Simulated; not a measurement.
Polymorphs of Al$_{2}$Au, each relaxed with PBEsol in a plane-wave PAW code:

A: MoSi2 or CaC2 type (I4/mmm)
a = 3.616 Å, b = 3.616 Å, c = 7.664 Å, α = 90.00°, β = 90.00°, γ = 90.00°

```
atom  site  symmetry       x       y       z
----  ----  --------  ------  ------  ------
Au      2a     4/mmm  0.0000  0.0000  0.0000
Al      4e       4mm  0.0000  0.0000  0.3357
```

B: fluorite or antifluorite type (Fm-3m)
a = b = c = 6.002 Å, α = β = γ = 90.00°

```json
[
 {"atom": "Al", "site": "8c", "symmetry": "-43m", "x": "0.2500", "y": "0.2500", "z": "0.2500"},
 {"atom": "Au", "site": "4a", "symmetry": "m-3m", "x": "0.0000", "y": "0.0000", "z": "0.0000"}
]
```

Question: Order them by energy per atom at 0 K (lowest first) at the level PBEsol.

Answer: B (+0 meV/atom), A (+242 meV/atom)

Constructed cells (a structure type filled with these elements, in neither database checked): A. All cells were relaxed under the symmetry of their starts (and spin orders); stability against distortions was not tested throughout. Spin–orbit coupling is left out wherever it is not named.

Energies hold the estimated change up to a 700 eV cutoff; steps of a few meV lie near the error of the meshes.

Potentials: the earlier of the program's two PAW sets. The files were generated under PBE; for other functionals the program regenerates the frozen cores, and for LDA and PBEsol the local potential too.
